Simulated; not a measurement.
ZrN (rock salt)

```yaml
crystal:
  lattice:
    - [0.00000, 2.29309, 2.29309]
    - [2.29309, 0.00000, 2.29309]
    - [2.29309, 2.29309, 0.00000]
  atoms:
    - { symbol: N, position: [0.00000, 0.00000, 0.00000] }
    - { symbol: Zr, position: [0.50000, 0.50000, 0.50000] }
```

In each cell atom 2 (Zr, nearest neighbour N at 2.293 Å; its periodic images, 3.2 Å or more away, move with it) moves by s·(0.707, 0.707, 0.000) (along Cartesian [110]), the rest being held.

The numbers are results of r2SCAN (plane waves to 500 eV, PAW, scalar-relativistic), not measurements. k mesh 14×14×14 (Γ-centred), Fermi-Dirac smearing 0.05 eV. The energy includes the smearing's −TS. Stress and pressure are positive under compression. With partly filled bands, energies and forces of such displacements shift with the k mesh and the smearing. ZrN is run without spin polarisation. ZrN was relaxed with its symmetry unable to fall. The zero of ΔE is the undisplaced structure.

Problem. Estimate the ΔE (meV/cell) and P (GPa) for s (Å) = -0.092, 0.092, 0.184, 0.368, 0.460.

Solution. 
```tsv
s (Å)	ΔE (meV/cell)	P (GPa)
-0.092	45	1.0
0.092	45	1.0
0.184	176	3.9
0.368	700	15.1
0.460	1075	22.8
```

(For displaced atoms, the force is minus the slope of the energy, and its curvature is a force constant, which sets phonon frequencies.)
